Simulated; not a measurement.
Data:

IrW:
```
CELL_PARAMETERS angstrom
      1.37756    -5.07012     0.00000
      1.37756     5.07012     0.00000
      0.00000     0.00000     4.29759
ATOMIC_POSITIONS crystal
  W  0.66360 0.33640 0.25000
  Ir 0.92475 0.07525 0.25000
  W  0.33640 0.66360 0.75000
  Ir 0.07525 0.92475 0.75000
```

This is the PBEsol-relaxed structure.

Q: All from the unnamed program at the PBEsol level (PAW), unless another level is named. Predict the formation energy from the elements (no fitted shifts).

A: -0.13 eV/atom.

Q: Next, the density of states at the Fermi level?

A: 1.1 states/eV per atom (mean over ±0.08 eV).

Space group Cmcm. The start of the workflow was typed in or built on a structure type; neither database checked (COD, Materials Project) lists it. COD files the formula under space group No. 51. Whether it is the stable phase at ambient conditions was not checked. The PBEsol relaxation kept the symmetry of its start; its stability against distortions is not shown here. No spin polarisation was allowed. The references are the lowest solids computed at this level, not always the standard phases. Scalar-relativistic: spin–orbit coupling is off unless named, which matters more the heavier the elements.

Potentials: the earlier of the program's two PAW sets. The files were generated under PBE; for other functionals the program regenerates the frozen cores, and for LDA and PBEsol the local potential too.
